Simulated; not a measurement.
AlB₂Ru₂ in space group Cmmm (No. 65; Al on 2a, Ru on 4j, B on 4i) under volume change, r²SCAN in a plane-wave PAW code, shape and atoms relaxed at each volume.

```
V (Å³/atom)  E − E(relaxed) (meV/atom)  P (GPa)
-----------  -------------------------  -------
9.883                             31.7    16.89
10.199                             7.5     7.86
10.514                             0.0     0.00
10.829                             6.7    -6.62
11.145                            25.4   -12.30
```

What does a third-order Birch–Murnaghan fit give for V₀, B₀ and B′?

V₀ = 10.52 Å³/atom, B₀ = 239 GPa, B′ = 4.2.

The start of the workflow was typed in or built on a structure type; neither database checked (COD, Materials Project) lists it. Its standing as an ambient phase is unchecked. Symmetry was held in the r²SCAN relaxation; its stability against distortions is not shown here. No spin polarisation was allowed. The volume moved by 17 % from the start of the relaxation.

Potentials: the earlier of the program's two PAW sets. The files were generated under PBE; for other functionals the program regenerates the frozen cores, and for LDA and PBEsol the local potential too.
